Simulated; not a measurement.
AlPd in space group P2_13 (No. 198; Al on 4a, Pd on 4a) at seven volumes, r²SCAN in a plane-wave PAW code, atoms relaxed in a fixed cubic cell at each. One row is withheld.

| V (Å³/atom) | P (GPa) |
|---|---|
| 13.105 | 19.47 |
| 13.537 | 11.84 |
| 13.969 | 5.41 |
| 14.401 | -0.01 |
| 14.833 | ? |
| 15.265 | -8.38 |
| 15.697 | -11.55 |

Problem. Fit the shown pressures and predict the withheld one.

Solution. Third-order Birch–Murnaghan: P = (3/2)B₀(x^(7/2) − x^(5/2))[1 + (3/4)(B′ − 4)(x − 1)] with x = (V₀/V)^(2/3). Least squares on the six rows gives V₀ = 14.401 Å³/atom, B₀ = 164.8 GPa, B′ = 4.77. At V = 14.833, x = 0.9805 and P = -4.54 GPa. The run itself gave -4.59 GPa.

The workflow started from a Materials Project entry (that database holds measured and hypothetical structures alike); the Crystallography Open Database copy checked does not list it. The structure is of the FeSi (B20) type, with Al and Pd ordered on separate sites. Whether it is the stable phase at ambient conditions was not checked. The cell was relaxed with r²SCAN under the symmetry of its start; its stability against distortions is not shown here. No spin polarisation was allowed.

Potentials: the earlier of the program's two PAW sets. The files were generated under PBE; for other functionals the program regenerates the frozen cores, and for LDA and PBEsol the local potential too.
